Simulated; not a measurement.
CdSe:
```xyz
2
Lattice="0.0000 2.8686 2.8686 2.8686 0.0000 2.8686 2.8686 2.8686 0.0000" Properties=species:S:1:pos:R:3 pbc="T T T"
Cd     0.0000     0.0000     0.0000
Se     2.8686     2.8686     2.8686
```

Relaxed with PBE. Special points in fractions of this cell's reciprocal vectors: Γ (0.000, 0.000, 0.000); X (0.500, 0.000, 0.500); U (0.625, 0.250, 0.625); K (0.375, 0.375, 0.750); L (0.500, 0.500, 0.500); W (0.500, 0.250, 0.750).

Task: List the band energies nearest the Fermi level at these points for PBE in a plane-wave PAW code.

Result: In eV from the Fermi level; about four levels below and three above (degenerate sets whole), none deeper than 8.9 eV; … stands for higher levels left out; points with the same levels are listed once.

```tsv
k	below	above
Γ	-7.92 -7.92 -7.92 -0.63 -0.63 -0.63	0.10 …
X	-4.11 -2.07 -2.07 -0.45	5.47 9.70 …
U	-7.45 -3.60 -3.57 -1.41	1.48 6.23 8.12
L	-7.78 -7.78 -4.95 -0.05 -0.05	3.01 5.26 5.26
W	-7.38 -3.16 -3.16 -3.04	2.91 5.83 …
```

Space group Fm-3m (rock salt). This is a known high-pressure phase of the composition, computed here at zero pressure and temperature. The cell was relaxed with PBE under the symmetry of its start; of distortions, only those at the zone centre were tested. Scalar-relativistic: spin–orbit coupling is off unless named, which matters more the heavier the elements.

Potentials: the later of the program's two PAW sets.
